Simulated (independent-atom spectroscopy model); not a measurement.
Simulated ion backscattering from a thin film (Rutherford cross sections with L'Ecuyer screening, mean atomic weights, no energy loss or resonances); ideal resolution, and atoms about as light as the ion give no peak. Conditions: 2 MeV ⁴He ions, scattering angle 120°.

Problem. Which composition gives this spectrum?

```
energy (keV)  relative intensity
        1052                 7.7
        1179                 2.0
        1587                 9.5
        1827               100.0
```

In this model the signal per atom, relative to the largest, is 0.0257 for the peak at 1052, 0.0390 for the peak at 1179, 0.191 for the peak at 1587, 1.00 for the peak at 1827.

A. Cs₂NaCrF₆
B. Cs₂Na₂CrF₆
C. Cs₂Na₂Cr₃F₆
D. Cs₂Na₂CrF₈

Solution. A. Assignments: 1052 F, 1179 Na, 1587 Cr, 1827 Cs. Intensity over signal per atom gives F 7.7/0.0257 ≈ 300, Na 2.0/0.0390 ≈ 50, Cr 9.5/0.191 ≈ 50, Cs 100.0/1.00 ≈ 100, in the ratio 6 : 1 : 1 : 2.
